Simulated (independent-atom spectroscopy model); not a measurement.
## X-ray reflectivity of MgO / Si

Model calculation of the specular X-ray reflectivity by Parratt recursion with Névot-Croce roughness and Henke factors; no beam divergence or background; θ is the grazing angle of incidence, not 2θ. Photon energy 10000 eV; layers from the top.

```tsv
layer	density (g/cm³)	thickness (nm)	roughness of its top (nm)
MgO	3.44	28.4	0.85
Si	2.33	substrate	0.38
```

(θ (°), log₁₀ R): (0.080, 0.00), (0.110, 0.00), (0.140, -0.01), (0.170, -0.01), (0.200, -0.03), (0.230, -0.38), (0.260, -1.27), (0.290, -1.16), (0.320, -1.96), (0.350, -1.97), (0.380, -1.85), (0.410, -2.33), (0.440, -2.85), (0.470, -2.44), (0.500, -2.53), (0.530, -3.15), (0.560, -3.29), (0.590, -2.93), (0.620, -3.09), (0.650, -3.80), (0.680, -3.73), (0.710, -3.38), (0.740, -3.55), (0.770, -4.35), (0.800, -4.19), (0.830, -3.79), (0.860, -3.96), (0.890, -4.84), (0.920, -4.67), (0.950, -4.19), (0.980, -4.33), (1.010, -5.23), (1.040, -5.17), (1.070, -4.58), (1.100, -4.67), (1.130, -5.49), (1.160, -5.68), (1.190, -4.95), (1.220, -4.99), (1.250, -5.67), (1.280, -6.12), (1.310, -5.32), (1.340, -5.30), (1.370, -5.82), (1.400, -6.36), (1.430, -5.66), (1.460, -5.59), (1.490, -5.98), (1.520, -6.45), (1.550, -5.98)

The reflectivity stays below one half from 0.23° on. Away from its ends the grid shows 12 minima deeper than 0.02 in log₁₀ R, and log₁₀ R is -6.0 at 1.55°.
